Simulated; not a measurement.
Input file for the program:

Input:
```yaml
crystal:
  lattice:
    - [2.0364235411, 1.1757296797, 10.3579146419]
    - [-2.0364235411, 1.1757296797, 10.3579146419]
    - [0.0, -2.3514593593, 10.3579146419]
  atoms:
    - { symbol: Se, position: [0.9991119935, 0.9991119935, 0.9991119935] }
    - { symbol: Bi, position: [0.3950774682, 0.3950774682, 0.3950774682] }
    - { symbol: Bi, position: [0.6013009679, 0.6013009679, 0.6013009679] }
    - { symbol: Se, position: [0.787118224, 0.787118224, 0.787118224] }
    - { symbol: Se, position: [0.2148682914, 0.2148682914, 0.2148682914] }
    - { symbol: H, position: [0.836855055, 0.836855055, 0.836855055] }
kpoints:
  mp_grid: { grid: [12, 12, 12] }
basis: { xc_grid: 2 }
hamiltonian:
  xc: pbe
  dispersion: d3bj
  pseudopotentials: { kind: paw }
scf:
  occupations: { method: gaussian, width: 0.05 }
relax:
  f_tol: 0.01
  max_steps: 60
  cell: { stress_tol: 0.008 }
output: { eigenvalues: true }
```

Output (shortened):

```
basis.fft_grid_basis auto: the FFT boxes are laid along the combinations [[1, 0, -1], [0, 1, -1], [0, 0, 1]] of the cell's own vectors, 4.073, 4.073 and 10.621 …
Pseudopotential: Se, paw, valence charge 16
Pseudopotential: Bi, paw, valence charge 15
Pseudopotential: H, paw, valence charge 1
Functional definition: PBE
Crystal: 6 atoms, lattice volume = 148.799 Å³
Basis set: ecut = 420 eV, 2903 PW (Γ), FFT grids on a1−a3, a2−a3, a3, exchange–correlation on 60×60×144 points (8 copies of the dense FFT grid, shifted against one another)
Bands: 48, of which v1, the nominal top of the filled ones, is band 40 counted from 1 (39 counted from 0)
Symmetry: 6 space group operations
Space group: R3m (ITA 160), of the structure as read, at distance tolerance 5.3e-5 Å
k-points: 189 of 1728 (time reversal used)
SCF iter   1: F=—  HF=-41218.859507 eV  |F-HF|=—  |Δ(HF+E_count)|=         —  Δρ=2.46e-3  dr2=1.75e-2  ethr=1.77e-3  ⟨swp⟩=8.8  Hψ=37291  notcnv=0  defer=12
preconditioner: auto → LDOS
SCF iter   2: F=—  HF=-41218.855800 eV  |F-HF|=—  |Δ(HF+E_count)|=   3.71e-3  Δρ=1.29e-3  dr2=3.68e-3  ethr=2.21e-5  ⟨swp⟩=2.0  Hψ=16516  notcnv=0  defer=300
SCF iter   3: F=—  HF=-41218.855288 eV  |F-HF|=—  |Δ(HF+E_count)|=   5.12e-4  Δρ=6.37e-4  dr2=9.71e-4  ethr=4.66e-6  ⟨swp⟩=2.0  Hψ=13978  notcnv=0  defer=300
SCF iter   4: F=—  HF=-41218.855054 eV  |F-HF|=—  |Δ(HF+E_count)|=   2.34e-4  Δρ=2.60e-4  dr2=1.52e-4  ethr=1.23e-6  ⟨swp⟩=2.0  Hψ=12513  notcnv=0  defer=300
SCF iter   5: F=—  HF=-41218.855014 eV  |F-HF|=—  |Δ(HF+E_count)|=   3.98e-5  Δρ=9.12e-5  dr2=1.78e-5  ethr=1.92e-7  ⟨swp⟩=2.0  Hψ=13408  notcnv=0  defer=300
SCF iter   6: F=—  HF=-41218.855002 eV  |F-HF|=—  |Δ(HF+E_count)|=   1.23e-5  Δρ=3.19e-5  dr2=1.91e-6  ethr=2.25e-8  ⟨swp⟩=2.0  Hψ=15264  notcnv=0  defer=300
SCF iter   7: F=—  HF=-41218.855001 eV  |F-HF|=—  |Δ(HF+E_count)|=   3.26e-7  Δρ=1.09e-5  dr2=3.30e-7  ethr=2.42e-9  ⟨swp⟩=2.0  Hψ=14380  notcnv=0  defer=300
SCF iter   8: F=-41218.855001 eV  HF=-41218.855001 eV  |F-HF|=1.75e-8  |Δ(HF+E_count)|=   3.85e-8  Δρ=3.82e-6  dr2=2.68e-8  ethr=1.27e-10  ⟨swp⟩=9.7  Hψ=38638  notcnv=0
SCF 1 converged in 8 iterations: F = -41218.855001 eV  dr2 = 2.68e-8
relax step   1: F+E_penalty+E_count = -41218.85500134 eV  Δ(F+E_penalty+E_count) = +0.000e0 eV  max|allowed force component| = 1.667e-2 eV/Å  Δτ_max = 0.0000 Å  P = +0.004 GPa  Ω = 148.799 Å³  (8 SCF iters, dr2 threshold 1.00e-7 eV, accepted)
Crystal: 6 atoms, lattice volume = 148.579 Å³
Basis set: ecut = 420 eV, 2891 PW (Γ), FFT grids on a1−a3, a2−a3, a3, exchange–correlation on 60×60×144 points (8 copies of the dense FFT grid, shifted against one another)
iter 1 solved again at ethr=4.35e-7 eV; its pass at ethr=3.10e-3 eV (dr2=3.44e-4 eV) is discarded
SCF iter   1: F=—  HF=-41218.855575 eV  |F-HF|=—  |Δ(HF+E_count)|=         —  Δρ=3.67e-4  dr2=3.63e-4  ethr=4.35e-7  ⟨swp⟩=3.0  Hψ=46079  notcnv=0
preconditioner: auto → LDOS
SCF iter   2: F=—  HF=-41218.855550 eV  |F-HF|=—  |Δ(HF+E_count)|=   2.52e-5  Δρ=2.07e-4  dr2=1.23e-4  ethr=4.35e-7  ⟨swp⟩=2.0  Hψ=16544  notcnv=0
SCF iter   3: F=—  HF=-41218.855519 eV  |F-HF|=—  |Δ(HF+E_count)|=   3.10e-5  Δρ=4.71e-5  dr2=9.98e-6  ethr=1.56e-7  ⟨swp⟩=2.0  Hψ=14241  notcnv=0
SCF iter   4: F=—  HF=-41218.855511 eV  |F-HF|=—  |Δ(HF+E_count)|=   8.21e-6  Δρ=1.14e-5  dr2=9.58e-7  ethr=1.26e-8  ⟨swp⟩=3.0  Hψ=15086  notcnv=0
SCF iter   5: F=—  HF=-41218.855511 eV  |F-HF|=—  |Δ(HF+E_count)|=   2.82e-8  Δρ=5.33e-6  dr2=8.07e-8  ethr=1.21e-9  ⟨swp⟩=2.5  Hψ=13105  notcnv=0
SCF iter   6: F=-41218.855511 eV  HF=-41218.855511 eV  |F-HF|=6.96e-9  |Δ(HF+E_count)|=   1.66e-8  Δρ=1.85e-6  dr2=1.19e-8  ethr=6.83e-11  ⟨swp⟩=4.4  Hψ=31711  notcnv=0
SCF 2 converged in 6 iterations: F = -41218.855511 eV  dr2 = 1.19e-8
relax step   2: F+E_penalty+E_count = -41218.85551059 eV  Δ(F+E_penalty+E_count) = -5.092e-4 eV  max|allowed force component| = 1.470e-2 eV/Å  Δτ_max = 0.0077 Å  P = -0.055 GPa  Ω = 148.579 Å³  energy of the carried Pulay correction = +4.664e-5 eV  (6 SCF …
Crystal: 6 atoms, lattice volume = 148.463 Å³
Basis set: ecut = 420 eV, 2897 PW (Γ), FFT grids on a1−a3, a2−a3, a3, exchange–correlation on 60×60×144 points (8 copies of the dense FFT grid, shifted against one another)
iter 1 solved again at ethr=1.28e-7 eV; its pass at ethr=3.10e-3 eV (dr2=1.01e-4 eV) is discarded
SCF iter   1: F=—  HF=-41218.855634 eV  |F-HF|=—  |Δ(HF+E_count)|=         —  Δρ=3.06e-4  dr2=9.27e-5  ethr=1.28e-7  ⟨swp⟩=2.8  Hψ=41496  notcnv=0
preconditioner: auto → LDOS
SCF iter   2: F=—  HF=-41218.855621 eV  |F-HF|=—  |Δ(HF+E_count)|=   1.31e-5  Δρ=1.29e-4  dr2=3.58e-5  ethr=1.17e-7  ⟨swp⟩=2.0  Hψ=16542  notcnv=0
SCF iter   3: F=—  HF=-41218.855611 eV  |F-HF|=—  |Δ(HF+E_count)|=   1.05e-5  Δρ=5.34e-5  dr2=5.47e-6  ethr=4.53e-8  ⟨swp⟩=2.0  Hψ=13707  notcnv=0
SCF iter   4: F=—  HF=-41218.855612 eV  |F-HF|=—  |Δ(HF+E_count)|=   1.24e-6  Δρ=2.14e-5  dr2=6.99e-7  ethr=6.92e-9  ⟨swp⟩=2.0  Hψ=12635  notcnv=0
SCF iter   5: F=—  HF=-41218.855612 eV  |F-HF|=—  |Δ(HF+E_count)|=   5.62e-8  Δρ=7.89e-6  dr2=1.92e-7  ethr=8.84e-10  ⟨swp⟩=2.0  Hψ=14369  notcnv=0
SCF iter   6: F=-41218.855612 eV  HF=-41218.855612 eV  |F-HF|=4.77e-9  |Δ(HF+E_count)|=   4.34e-8  Δρ=1.78e-6  dr2=8.42e-9  ethr=1.71e-11  ⟨swp⟩=3.0  Hψ=39011  notcnv=0
SCF 3 converged in 6 iterations: F = -41218.855612 eV  dr2 = 8.42e-9
relax step   3: F+E_penalty+E_count = -41218.85561185 eV  Δ(F+E_penalty+E_count) = -1.013e-4 eV  max|allowed force component| = 5.842e-3 eV/Å  Δτ_max = 0.0054 Å  P = +0.027 GPa  Ω = 148.463 Å³  energy of the carried Pulay correction = +7.112e-5 eV  (6 SCF …
Crystal: 6 atoms, lattice volume = 148.532 Å³
iter 1 solved again at ethr=9.61e-9 eV; its pass at ethr=3.10e-3 eV (dr2=7.59e-6 eV) is discarded
SCF iter   1: F=—  HF=-41218.855616 eV  |F-HF|=—  |Δ(HF+E_count)|=         —  Δρ=4.19e-5  dr2=7.30e-6  ethr=9.61e-9  ⟨swp⟩=2.8  Hψ=40097  notcnv=0
preconditioner: auto → LDOS
SCF iter   2: F=—  HF=-41218.855607 eV  |F-HF|=—  |Δ(HF+E_count)|=   8.34e-6  Δρ=1.95e-5  dr2=1.37e-6  ethr=9.24e-9  ⟨swp⟩=2.0  Hψ=12710  notcnv=0
SCF iter   3: F=—  HF=-41218.855607 eV  |F-HF|=—  |Δ(HF+E_count)|=   2.17e-7  Δρ=8.35e-6  dr2=2.65e-7  ethr=1.73e-9  ⟨swp⟩=2.0  Hψ=12993  notcnv=0
SCF iter   4: F=—  HF=-41218.855607 eV  |F-HF|=—  |Δ(HF+E_count)|=   3.99e-8  Δρ=3.17e-6  dr2=2.33e-8  ethr=3.36e-10  ⟨swp⟩=2.1  Hψ=12731  notcnv=0
SCF iter   5: F=—  HF=-41218.855607 eV  |F-HF|=—  |Δ(HF+E_count)|=   2.01e-9  Δρ=1.11e-6  dr2=2.63e-9  ethr=2.96e-11  ⟨swp⟩=2.2  Hψ=13978  notcnv=0
SCF iter   6: F=-41218.855607 eV  HF=-41218.855607 eV  |F-HF|=3.35e-10  |Δ(HF+E_count)|=  6.98e-10  Δρ=3.78e-7  dr2=4.45e-10  ethr=2.48e-12  ⟨swp⟩=4.0  Hψ=32063  notcnv=0
SCF 4 converged in 6 iterations: F = -41218.855607 eV  dr2 = 4.45e-10
relax step   4: F+E_penalty+E_count = -41218.85560695 eV  Δ(F+E_penalty+E_count) = +4.899e-6 eV  max|allowed force component| = 1.088e-3 eV/Å  Δτ_max = 0.0006 Å  P = +0.003 GPa  Ω = 148.532 Å³  energy of the carried Pulay correction = +5.662e-5 eV  (6 SCF …
Crystal: 6 atoms, lattice volume = 148.532 Å³
iter 1 solved again at ethr=1.94e-7 eV; its pass at ethr=3.10e-3 eV (dr2=1.53e-4 eV) is discarded
SCF iter   1: F=—  HF=-41218.854826 eV  |F-HF|=—  |Δ(HF+E_count)|=         —  Δρ=1.51e-4  dr2=7.29e-7  ethr=1.94e-7  ⟨swp⟩=3.2  Hψ=60711  notcnv=0
preconditioner: auto → LDOS
SCF iter   2: F=—  HF=-41218.855551 eV  |F-HF|=—  |Δ(HF+E_count)|=   7.26e-4  Δρ=2.77e-6  dr2=3.72e-8  ethr=9.23e-10  ⟨swp⟩=2.1  Hψ=16356  notcnv=0
SCF iter   3: F=—  HF=-41218.855551 eV  |F-HF|=—  |Δ(HF+E_count)|=   2.69e-8  Δρ=1.69e-6  dr2=7.98e-9  ethr=4.71e-11  ⟨swp⟩=2.0  Hψ=16553  notcnv=0
SCF iter   4: F=—  HF=-41218.855551 eV  |F-HF|=—  |Δ(HF+E_count)|=   1.30e-9  Δρ=3.17e-7  dr2=1.72e-10  ethr=1.01e-11  ⟨swp⟩=2.0  Hψ=16543  notcnv=0
SCF iter   5: F=—  HF=-41218.855551 eV  |F-HF|=—  |Δ(HF+E_count)|=  2.55e-10  Δρ=1.12e-7  dr2=2.55e-11  ethr=1.00e-12  ⟨swp⟩=2.0  Hψ=10756  notcnv=0
SCF iter   6: F=—  HF=-41218.855551 eV  |F-HF|=—  |Δ(HF+E_count)|=  7.28e-12  Δρ=3.66e-8  dr2=2.70e-12  ethr=1.00e-12  ⟨swp⟩=1.0  Hψ=9072  notcnv=0
SCF iter   7: F=-41218.855551 eV  HF=-41218.855551 eV  |F-HF|=1.46e-11  |Δ(HF+E_count)|=  7.28e-12  Δρ=1.19e-8  dr2=2.31e-13  ethr=1.00e-12  ⟨swp⟩=5.4  Hψ=37260  notcnv=0
SCF 5 converged in 7 iterations: F = -41218.855551 eV  dr2 = 2.31e-13
relax step   5: F+E_penalty+E_count = -41218.85555145 eV  Δ(F+E_penalty+E_count) = +5.550e-5 eV  max|allowed force component| = 1.055e-3 eV/Å  Δτ_max = 0.0000 Å  P = +0.003 GPa  Ω = 148.532 Å³  stress off target by 3.58e-3 GPa  SCF on the basis re-selected at …
basis re-selected at this cell: Δ(F+E_penalty+E_count) = +5.550e-5 eV, ΔP =  0.000 GPa vs the last step
the relaxation is at rest under the 6 symmetry operations that the run kept from its start: a minimum is not shown …
SCF converged after 7 iterations
Free energy (F): -41218.855551 eV
Harris-Foulkes:  -41218.855551 eV  (|F-HF|=1.46e-11)
Internal energy: -41218.852836 eV  (E = F + TS)
E sigma→0 (E₀):  -41218.854194 eV
Entropy (-TS):   -0.002716 eV (-0.453 meV/atom)
Fermi energy:    9.262696 eV
--- Per-component energies (eV) ---
  E_band       = -1375.447893
  E_kinetic    = 970.160316
  E_local      = -10630.348831  (includes V_loc(G=0)·N_el)
  E_nonlocal   = -661.962182
  E_hartree    = 4728.826663
  E_xc         = -624.942192
  E_vxc        = -595.192709  (∫ρ·V_xc dr)
  E_paw        = -27059.922044  (= ΣΔE_a)
  E_vpaw       = 84.245961  (= ΣTr[D̂ρ^β])
  E_aug_tail   = -0.003763  (compensation charges beyond the density's cutoff)
  E_ewald      = -7938.638461
  E_disp       = -2.022342  (pairwise vdW)
  E_smearing   = -0.002716  (= −TS)
  E_closure    = 0.000000  (closes the sum)
  Σ components = -41218.855551   (vs F -41218.855551, Δ=0.00e0)
  [band-id]    e_kinetic+e_local+e_nonlocal+2·e_hartree+e_vxc+e_vpaw+e_augmentation_tail = -1375.447883   (vs E_band -1375.447893, Δ=9.98e-6)
--- Forces (eV/Å), atoms counted from 1 ---
  atom   1  Se     0.00000000     0.00000000     0.00081303
  atom   2  Bi     0.00000000     0.00000000     0.00014872
  atom   3  Bi     0.00000000     0.00000000    -0.00063281
  atom   4  Se     0.00000000     0.00000000     0.00074606
  atom   5  Se     0.00000000     0.00000000    -0.00002025
  atom   6  H      0.00000000     0.00000000    -0.00105474
  max |Σ_I F_I| component: 2.00e-8 eV/Å
--- Stress (GPa, compression-positive) ---
        0.002127       0.000000       0.000000
        0.000000       0.002127       0.000000
        0.000000       0.000000       0.003583
  P = ⅓ Tr σ = 0.0026 GPa (0.026 kbar)
--- Band table (eV; the first three rows and the last of 189) ---
  k-point 0: bands = ["-39.0577", "-39.0092", "-39.0092", "-38.8957", "-38.8957", "-38.8034", "-38.7914", "-38.7914", "-38.7506", "-38.7506", "-38.7502", "-38.7502", "-38.7440", "-38.7440", "-38.7407", "-14.4952", "-14.4695", "-14.4695", "-14.4526", …
  k-point 1: bands = ["-39.0577", "-39.0092", "-39.0092", "-38.8957", "-38.8957", "-38.8034", "-38.7914", "-38.7914", "-38.7506", "-38.7506", "-38.7502", "-38.7502", "-38.7440", "-38.7440", "-38.7407", "-14.4941", "-14.4711", "-14.4696", "-14.4527", …
  k-point 2: bands = ["-39.0577", "-39.0092", "-39.0092", "-38.8957", "-38.8956", "-38.8034", "-38.7915", "-38.7914", "-38.7506", "-38.7506", "-38.7502", "-38.7502", "-38.7440", "-38.7440", "-38.7406", "-14.4913", "-14.4753", "-14.4699", "-14.4530", …
  k-point 188: bands = ["-39.0577", "-39.0092", "-39.0092", "-38.8957", "-38.8957", "-38.8034", "-38.7914", "-38.7914", "-38.7506", "-38.7506", "-38.7502", "-38.7502", "-38.7440", "-38.7440", "-38.7407", "-14.4952", "-14.4695", "-14.4695", "-14.4526", …
--- Relaxed structure (4 steps of the walk, 4 accepted, 1 SCFs on fresh bases) ---
  F+E_penalty+E_count = -41218.85555145 eV   max|allowed force component| = 1.055e-3 eV/Å   (the final SCF, on the basis selected at the relaxed cell)
  cell:  # Å, volume = 148.5317 Å³
    - [2.030372680539399, 1.172236213681421, 10.401047262720292]
    - [-2.030372680539399, 1.172236213681421, 10.401047262720292]
    - [0.0, -2.3444724273126334, 10.40104726272595]
  atoms:
    - { symbol: Se, position: [0.9989954612038665, 0.9989954612038665, 0.9989954612038666] }
    - { symbol: Bi, position: [0.39516477925066446, 0.39516477925066446, 0.3951647792506645] }
    - { symbol: Bi, position: [0.6013110530694239, 0.6013110530694239, 0.6013110530694239] }
    - { symbol: Se, position: [0.7872554380848964, 0.7872554380848964, 0.7872554380848963] }
    - { symbol: Se, position: [0.21482078489934164, 0.21482078489934164, 0.21482078489934162] }
    - { symbol: H, position: [0.8367844834918066, 0.8367844834918066, 0.8367844834918066] }
```

Cost: around 9 core-minutes (rough) on shared cores.

The start of the workflow was typed in or built on a structure type; neither database checked (COD, Materials Project) lists it. Whether it is the stable phase at ambient conditions was not checked. Symmetry was held in the PBE+D3(BJ) relaxation; whether a distortion lowers the energy is not shown. Spin–orbit coupling is left out wherever it is not named.

Potentials: the later of the program's two PAW sets.

The program is a plane-wave DFT code.
